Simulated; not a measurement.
**How far is this Fe2Pt from the hull?**

Level of theory: DFT PBE, scalar-relativistic, plane waves, PAW. Settings: cutoff 420 eV, Γ-centred meshes spaced at most about 0.3 Å⁻¹, and about 0.25 Å⁻¹ or finer for metals (2π included), Gaussian smearing. Spin is collinear.

The zero of energy is the elements' standard structures at the same level; no fitted shifts are applied.

Temperature and zero-point effects are left out. Spin–orbit coupling, which can matter for Pt, is left out. Another magnetic order may lie lower.

The competitors are the elements and 4 reference phases of this chemical system (from databases or known types: Fe2Pt, Fe3Pt, FePt, FePt3), relaxed at the same level; other known phases may be missing.

The candidate was reached from: Fe and Pt ordered on hcp sites.

```cif
data_structure
_symmetry_space_group_name_H-M 'P6_3/mmc'
_symmetry_Int_Tables_number 194
_cell_length_a 2.6930
_cell_length_b 2.6930
_cell_length_c 12.9594
_cell_angle_alpha 90.000
_cell_angle_beta 90.000
_cell_angle_gamma 120.000
_cell_volume 81.39
loop_
_atom_site_label
_atom_site_type_symbol
_atom_site_symmetry_multiplicity
_atom_site_Wyckoff_symbol
_atom_site_fract_x
_atom_site_fract_y
_atom_site_fract_z
_atom_site_occupancy
Fe1 Fe 4 f 0.33333 0.66667 0.92019 1
Pt1 Pt 2 c 0.33333 0.66667 0.25000 1
```

Question: Into what would it decompose?

Answer: Its formation energy is 0.023 eV/atom. The lowest competing mixture at this composition is this:

| phase | space group | source | share of atoms | ΔE_f (eV/atom) |
| --- | --- | --- | --- | --- |
| Fe | - | element | 0.3333 | -0.0018 |
| FePt | P4/mmm (No. 123) | COD | 0.6667 | -0.229 |

The lowest database cell of Fe (-0.0018) lies slightly below the reference, hence the non-zero entry.

The mixture lies at -0.153 eV/atom, and the candidate lies 176 meV/atom above it. The candidate matches no cell in the subsets of the Crystallography Open Database and the Materials Project at hand. It is metastable at best. Whether it is a true minimum wasn't tested by phonons. It carries parallel moments up to 2.8 μB.
